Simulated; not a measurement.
Cu₃Au (Cu3Au type)

```
CELL_PARAMETERS angstrom
      3.73477     0.00000     0.00000
      0.00000     3.73477     0.00000
      0.00000     0.00000     3.73477
ATOMIC_POSITIONS crystal
  Cu 0.00000 0.50000 0.50000
  Cu 0.50000 0.50000 0.00000
  Cu 0.50000 0.00000 0.50000
  Au 0.00000 0.00000 0.00000
```

The slice is a {100} plane (indices of the conventional cell) through the point (0.500, 0.000, 0.500) (fractional), spanned by u = [100] and v = [010] in vectors of this cell: u (3.73 Å) and v (3.73 Å, at 90° to u). It covers one period; positions are fractions (u, v).

Computed with r2SCAN (plane waves to 500 eV, PAW, scalar-relativistic). k mesh 13×13×13. These are valence fields of a PAW run, semicore shells included where kept as valence: close to a nucleus they are smooth pseudo fields. Cu3Au is run without spin polarisation. Cu3Au was relaxed with its symmetry unable to fall. Spin-orbit coupling is left out, though Au is heavy.

Task: What is the valence density on the shortest Cu–Cu line in this plane (2.64 Å), at its midpoint?

Result: 0.23 e/Å³.

Task: What is the ELF at the midpoint of the shortest Cu–Cu line in this plane (2.64 Å)?

Result: 0.20.

Task: Predict the map of the valence electron density on the slice.

Result: 
```
|@@%%##++--....              ....--++##%%|
|####**==::..                  ..::==**##|
|++++==--::..                  ..::--==++|
|----::::....      ......      ....::::--|
|::........  ........::........  ........|
|....      ....::::------::::....      ..|
|          ..::--==++++++==--::..        |
|          ..::==**######**==::..        |
|        ....--++##%%@@%%##++--....      |
|        ..::--++##@@@@@@##++--::..      |
|        ....--++##%%@@%%##++--....      |
|          ..::==**######**==::..        |
|          ..::--==++++++==--::..        |
|....      ....::::------::::....      ..|
|::........  ........::........  ........|
|----::::....      ......      ....::::--|
|++++==--::..                  ..::--==++|
|####**==::..                  ..::==**##|
|@@%%##++--....              ....--++##%%|
|@@@@##++--::..              ..::--++##@@|
```
Scale: ten equal steps from -0.91 (start of ' ') to 1.85 (end of '@'), in the order ' .:-=+*#%@'. Values: log₁₀ of the valence density in e/Å³. The map has 20 points along u (two characters each, u = 0 at the left) and 20 along v (v = 0 in the bottom row). The scale is logarithmic, as a density can span decades between atoms and voids.
